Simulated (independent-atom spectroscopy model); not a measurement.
## Simulated characterisation of Ta₂O₅

Density 8.237 g/cm³ (from a cell in the Crystallography Open Database); formula mass 442 g/mol; mass fractions Ta 81.9 %, O 18.1 %.

**Electron-excited X-ray lines.** Line intensities are computed for a thin foil, without absorption or detector efficiency. Only a fixed set of main lines is modelled (Kα, Kβ; from Sc Lℓ, Lη, Lα, Lβ1-4,6,15, Lγ1-3; from Gd Mα and Mβ, which are rough), and Siegbahn partners within 80 eV are merged at their weighted mean. Lines under 0.5 % are left out.

Conditions: 300 keV beam, spectrum up to 20 keV.

Peaks as energy (keV) (assignment, relative intensity): 0.525 (O Kα1,2, 72.0), 1.709 (Ta Mα1,2, 100.0), 1.766 (Ta Mβ, 31.3), 7.173 (Ta Lℓ, 2.7), 8.140 (Ta Lα1,2, 58.2), 8.428 (Ta Lη, 0.66), 9.213 (Ta Lβ4, 4.6), 9.316 (Ta Lβ6, 0.64), 9.343 (Ta Lβ1, 24.7), 9.488 (Ta Lβ3, 5.9), 9.651 (Ta Lβ2,15, 10.2), 10.895 (Ta Lγ1, 4.5), 11.251 (Ta Lγ2,3, 2.7).

**X-ray fluorescence.** Simulated primary fluorescence of a thick homogeneous sample (Sherman equation, xraylib cascade cross sections); no secondary enhancement or detector response. Only a fixed set of main lines is modelled (Kα, Kβ; from Sc Lℓ, Lη, Lα, Lβ1-4,6,15, Lγ1-3; from Gd Mα and Mβ, which are rough), and Siegbahn partners within 80 eV are merged at their weighted mean. Lines under 1 keV or 0.3 % are left out.

Conditions: 17.479 keV photons, incidence 60°, take-off 40° from the surface.

| energy (keV) | assignment | relative intensity | depth (μm) |
| --- | --- | --- | --- |
| 1.709 | Ta Mα1,2 | 2.7 | 0.64 |
| 1.766 | Ta Mβ | 0.57 | 0.40 |
| 7.173 | Ta Lℓ | 3.6 | 3.3 |
| 8.140 | Ta Lα1,2 | 100.0 | 4.2 |
| 8.428 | Ta Lη | 1.8 | 4.5 |
| 9.213 | Ta Lβ4 | 12.5 | 5.2 |
| 9.316 | Ta Lβ6 | 1.4 | 5.3 |
| 9.343 | Ta Lβ1 | 79.1 | 5.3 |
| 9.488 | Ta Lβ3 | 16.6 | 5.4 |
| 9.651 | Ta Lβ2,15 | 23.3 | 5.6 |
| 10.895 | Ta Lγ1 | 10.1 | 3.7 |
| 11.251 | Ta Lγ2,3 | 4.3 | 3.1 |

The depth is the 1/e sampling depth of each line in this geometry.

**Photoelectron survey.** Peak areas are calculated for a homogeneous solid (computed cross sections, dipole angular factors, TPP-2M paths, tabulated binding energies of the elements, no chemical shifts). The TPP-2M gap parameter is set to 0, which shortens the paths if the solid is an insulator. At this photon energy non-dipole terms are ignored and TPP-2M is extrapolated. Listed are full shells bound by more than 14 eV, with kinetic energy above 150 eV and area above 1 % of the strongest (a doublet is listed only if both partners pass the cuts on binding and kinetic energy, and then whole if its stronger partner passes 1 %); Auger lines and the 2s levels of N, O and F are left out, and shallow levels are bands in real solids.

Conditions: photon energy 2984.3 eV, 45° between source and analyser.

```
binding energy (eV)  assignment  relative intensity
               21.6    Ta 4f7/2                 6.6
               23.5    Ta 4f5/2                 5.2
               32.7    Ta 5p3/2                 3.1
               42.2    Ta 5p1/2                 1.6
               69.7       Ta 5s                 1.5
              226.4    Ta 4d5/2                27.2
              237.9    Ta 4d3/2                19.4
              400.9    Ta 4p3/2                19.4
              463.4    Ta 4p1/2                 9.4
              532.0        O 1s                11.6
              563.4       Ta 4s                 7.1
             1735.0    Ta 3d5/2               100.0
             1793.0    Ta 3d3/2                69.1
             2194.0    Ta 3p3/2                34.5
             2469.0    Ta 3p1/2                11.4
             2708.0       Ta 3s                 4.7
```

**X-ray optical constants.** Computed refractive index n = 1 − δ + iβ (Henke tables, independent atoms, no near-edge structure). The attenuation length counts photoabsorption alone, and no critical angle is given where β exceeds 0.3 δ.

| hν (eV) | δ | β | attenuation length (μm) | critical angle (°) |
| --- | --- | --- | --- | --- |
| 141 | 2.002e-02 | 1.392e-02 | 0.0503 | – |
| 183.3 | 1.313e-02 | 9.412e-03 | 0.0572 | – |
| 582 | 2.319e-03 | 1.561e-03 | 0.109 | – |
| 1486.7 | 4.377e-04 | 9.036e-05 | 0.734 | 1.70 |
| 5414.7 | 4.731e-05 | 5.447e-06 | 3.35 | 0.557 |
| 6930.3 | 2.860e-05 | 2.266e-06 | 6.28 | 0.433 |
| 17479.3 | 4.684e-06 | 3.331e-07 | 16.9 | 0.175 |
| 22162.9 | 2.924e-06 | 1.398e-07 | 31.8 | 0.139 |
| 23600 | 2.578e-06 | 1.108e-07 | 37.7 | 0.130 |

The total electron density is 2.09 per Å³.
